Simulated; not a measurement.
ZrS (P4/nmm), relaxed with r²SCAN (plane waves, PAW): a = 3.601 Å, b = 3.601 Å, c = 5.556 Å, α = 90.00°, β = 90.00°, γ = 90.00°.

| Item | Result |
|---|---|
| ΔH_f (eV/atom) | -1.67 |

**Question.** The same phase is relaxed and computed with PBE in the same code. What are the cell and these values now?

**Answer.** a = 3.6050 Å, b = 3.6050 Å, c = 5.5415 Å, α = 90.00°, β = 90.00°, γ = 90.00°.

- ΔH_f (eV/atom) = -1.48

Standing as an ambient phase not checked: ZrS, P4/nmm (Zr on 2c, S on 2c). All cells were relaxed under the symmetry of their starts (and spin orders); stability against distortions was not tested throughout. Rows with no word on spin ran without spin polarisation. Spin–orbit coupling is left out wherever it is not named.

Potentials: the earlier of the program's two PAW sets. The files were generated under PBE; for other functionals the program regenerates the frozen cores, and for LDA and PBEsol the local potential too.

The program is a plane-wave DFT code.

Formation energies count from the lowest solids of the elements computed at the same level, not from gases.
